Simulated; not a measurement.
SnO2 (rutile, P4_2/mnm) under volume change, PBEsol in a plane-wave PAW code, shape and atoms relaxed at each volume.

```tsv
V (Å³/atom)	E − E(relaxed) (meV/atom)	P (GPa)	gap on the k-mesh (eV)
11.075	69.7	22.39	1.98
11.440	29.0	13.56	1.59
11.805	6.8	6.16	1.24
12.171	0.0	0.00	0.92
12.536	6.0	-5.09	0.64
12.901	?	?	?
13.266	?	?	?
```

### Question
Some entries are withheld; supply them.

### Answer

- 12.901, E − E(relaxed) (meV/atom): 22.4
- 12.901, P (GPa): -9.21
- 12.901, gap on the k-mesh (eV): 0.40
- 13.266, E − E(relaxed) (meV/atom): 47.3
- 13.266, P (GPa): -12.49
- 13.266, gap on the k-mesh (eV): 0.20

### Question
What does a third-order Birch–Murnaghan fit give for V₀, B₀ and B′?

### Answer
V₀ = 12.17 Å³/atom, B₀ = 184 GPa, B′ = 5.4.

### Question
How does the gap respond to pressure near equilibrium?

### Answer
dE_g/d ln V ≈ -9.8 eV, so dE_g/dP = −(dE_g/d ln V)/B₀ ≈ 53 meV/GPa (for the gap sampled on this mesh).

The cell was relaxed with PBEsol under the symmetry of its start. Spin–orbit coupling is left out wherever it is not named.

Potentials: the earlier of the program's two PAW sets. The files were generated under PBE; for other functionals the program regenerates the frozen cores, and for LDA and PBEsol the local potential too.
